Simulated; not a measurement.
Input file for the unnamed code:

Unnamed-code input:
```yaml
crystal:
  lattice:
    - [0.0, 3.2717328103, 3.2717328103]
    - [3.2717328103, 0.0, 3.2717328103]
    - [3.2717328103, 3.2717328103, 0.0]
  atoms:
    - { symbol: Sn, position: [0.5, 0.5, 0.5] }
    - { symbol: Sn, position: [0.75, 0.75, 0.75] }
kpoints:
  mp_grid: { grid: [11, 11, 11] }
  band_path:
    path:
      - [[0.0, 0.0, 0.0], [0.5, 0.0, 0.5], [0.625, 0.25, 0.625]]  # Γ-X-U
      - [[0.375, 0.375, 0.75], [0.0, 0.0, 0.0], [0.5, 0.5, 0.5], [0.5, 0.25, 0.75], [0.5, 0.0, 0.5]]  # K-Γ-L-W-X
    npoints: 18
hamiltonian:
  xc: r2scan
  dispersion: d4
  pseudopotentials: { kind: paw }
scf:
  n_extra_bands: 8
  convergence: { dr2_threshold: 0.0000000001 }
  occupations: { method: gaussian, width: 0.1 }
checkpoint: { write: metal.run }
output:
  forces: true
  stress: true
  eigenvalues: true
  cutoff_correction: 700 eV
  dos:
    e_range: [-15.0, 12.0]
    de: 0.05
    nscf_kmesh: { grid: [16, 16, 16] }
    projected: { site_lists: { cell: [Sn] } }
```

Output (shortened):

```
Pseudopotentials: kind: paw
Pseudopotential: Sn, paw, valence charge 14
Functional definition: r2SCAN
Crystal: 2 atoms, lattice volume = 70.043 Å³
Basis set: ecut = 500 eV, 1807 PW (Γ), exchange–correlation on 144×144×144 points (64 copies of the dense FFT grid, shifted against one another)
Bands: 22, of which v1, the nominal top of the filled ones, is band 14 counted from 1 (13 counted from 0)
Symmetry: 48 space group operations
Space group: Fd-3m (ITA 227), of the structure as read, at distance tolerance 4.1e-5 Å
k-points: 56 of 1331
PAW frozen core: Sn, regenerated for the run's functional
Initial wavefunctions: pseudopotential atomic-orbital guess
Eigensolver: davidson
Functional: x = r2scan, c = r2scan; τ floored in thin density (d = 2e-4 eV/Å³)
SCF iter   1: F=—  HF=-12077.492003 eV  |F-HF|=—  |Δ(HF+E_count)|=         —  Δρ=4.91e-3  dr2=7.14e-3  dr2_τ=4.69e-3  ethr=1.77e-3  ⟨swp⟩=7.1  Hψ=6797  notcnv=0  defer=30
all-band conjugate gradients solve this SCF's bands
preconditioner: auto → none
SCF iter   2: F=—  HF=-12077.499808 eV  |F-HF|=—  |Δ(HF+E_count)|=   7.80e-3  Δρ=1.79e-3  dr2=1.06e-3  dr2_τ=2.23e-5  ethr=2.55e-5  ⟨swp⟩=2.1  Hψ=2686  notcnv=0  defer=167
SCF iter   3: F=—  HF=-12077.500014 eV  |F-HF|=—  |Δ(HF+E_count)|=   2.06e-4  Δρ=6.79e-4  dr2=1.44e-4  dr2_τ=4.92e-6  ethr=3.77e-6  ⟨swp⟩=2.3  Hψ=1845  notcnv=0  defer=167
SCF iter   4: F=—  HF=-12077.499991 eV  |F-HF|=—  |Δ(HF+E_count)|=   2.29e-5  Δρ=7.50e-5  dr2=2.31e-6  dr2_τ=7.52e-8  ethr=5.14e-7  ⟨swp⟩=3.0  Hψ=1939  notcnv=0  defer=167
SCF iter   5: F=—  HF=-12077.499992 eV  |F-HF|=—  |Δ(HF+E_count)|=   1.10e-6  Δρ=7.00e-6  dr2=1.33e-8  dr2_τ=5.02e-10  ethr=8.23e-9  ⟨swp⟩=2.0  Hψ=1837  notcnv=0  defer=167
SCF iter   6: F=-12077.499992 eV  HF=-12077.499992 eV  |F-HF|=3.64e-12  |Δ(HF+E_count)|=   1.89e-8  Δρ=4.15e-7  dr2=5.92e-11  dr2_τ=3.62e-12  ethr=1.00e-12  ⟨swp⟩=8.8  Hψ=7578  notcnv=0
SCF 1 converged in 6 iterations: F = -12077.499992 eV  dr2 = 5.92e-11
NSCF: frozen V_eff on 110 k-points
NSCF: frozen V_eff on 145 k-points
SCF converged after 6 iterations
Free energy (F): -12077.499992 eV
Harris-Foulkes:  -12077.499992 eV  (|F-HF|=3.64e-12)
Internal energy: -12077.499663 eV  (E = F + TS)
E sigma→0 (E₀):  -12077.499827 eV
Entropy (-TS):   -0.000329 eV (-0.164 meV/atom)
Estimated correction to a cutoff of 700 eV: -0.000645 eV
Fermi energy:    7.452466 eV
--- Per-component energies (eV) ---
  E_band       = -274.691795
  E_kinetic    = 373.539034
  E_local      = -2332.240322  (includes V_loc(G=0)·N_el)
  E_nonlocal   = -64.868848
  E_hartree    = 1338.368302
  E_xc         = -747.877532
  E_vxc        = -207.372112  (∫ρ·V_xc dr)
  E_paw        = -8322.233595  (= ΣΔE_a)
  E_vpaw       = -733.777084  (= ΣTr[D̂ρ^β])
  E_aug_tail   = -0.000001  (compensation charges beyond the density's cutoff)
  E_vtau       = 13.290578  (kinetic-family band-sum trace: ∫τ·v_τ [+ j·A + Jᵃ·Aᵃ] dr)
  E_ewald      = -2323.436138
  E_disp       = -0.221203  (pairwise vdW)
  E_core_change = 1.470640  (= ΣΔE_core)
  E_smearing   = -0.000329  (= −TS)
  E_closure    = 0.000000  (closes the sum)
  Σ components = -12077.499992   (vs F -12077.499992, Δ=0.00e0)
  [band-id]    e_kinetic+e_local+e_nonlocal+2·e_hartree+e_vxc+e_vpaw+e_augmentation_tail+e_vtau = -274.692150   (vs E_band -274.691795, Δ=-3.55e-4)
--- Forces (eV/Å), atoms counted from 1 ---
  atom   1  Sn     0.00000000     0.00000000     0.00000000
  atom   2  Sn     0.00000000     0.00000000     0.00000000
  max |Σ_I F_I| component: 2.72e-17 eV/Å
--- Stress (GPa, compression-positive) ---
       -0.000006       0.000000       0.000000
        0.000000      -0.000006       0.000000
        0.000000       0.000000      -0.000006
  P = ⅓ Tr σ =  0.0000 GPa ( 0.000 kbar)
  The stress holds the Pulay correction. Without it, at fixed plane waves, as pw.x and ABINIT print it: P = -0.0029 GPa
  The stress includes an estimate of the error left by incomplete SCF convergence (largest component 0.0001 GPa).
--- Band table (eV; the first three rows and the last of 56) ---
  k-point 0: bands = ["-14.9666", "-14.9666", "-14.9666", "-14.9062", "-14.9062", "-14.6015", "-14.6015", "-14.6015", "-14.5886", "-14.5886", "-3.5150", "6.9072", "7.4530", "7.4530", "7.4530", "9.6680", "9.6680", "9.6680", "12.8283", "15.6492", "15.6492", "16.2258"]
  k-point 1: bands = ["-14.9730", "-14.9730", "-14.9646", "-14.8974", "-14.8974", "-14.6148", "-14.6148", "-14.6040", "-14.5768", "-14.5768", "-3.4325", "5.7658", "7.2859", "7.2859", "8.0424", "9.8843", "9.8843", "10.0517", "13.2438", "15.0452", "15.0452", "15.8835"]
  k-point 2: bands = ["-14.9845", "-14.9845", "-14.9592", "-14.8796", "-14.8796", "-14.6318", "-14.6318", "-14.6108", "-14.5634", "-14.5634", "-3.1892", "4.3190", "6.9423", "6.9423", "8.0551", "10.3227", "10.3227", "11.1517", "14.0224", "14.6046", "14.6046", "15.6781"]
  k-point 55: bands = ["-15.0380", "-15.0302", "-14.8486", "-14.8048", "-14.7681", "-14.7408", "-14.7301", "-14.6926", "-14.5125", "-14.5048", "-0.5810", "0.0480", "4.0920", "4.5933", "10.2728", "11.3547", "11.9217", "11.9666", "15.9725", "16.9422", "17.9825", "18.7301"]
  band table: 22 of 22 bands, residual norms ≤ 1.0e-3 eV
```

Cost: roughly 30 core-seconds on shared cores.

This is a known low-temperature phase of the composition, computed here at zero pressure and temperature. The cell was relaxed with r²SCAN+D4 under the symmetry of its start; its stability against distortions is not shown here. The pairwise dispersion correction was not fitted to metals. Spin–orbit coupling is left out wherever it is not named.

Potentials: the later of the program's two PAW sets.

The unnamed code is a plane-wave DFT program.
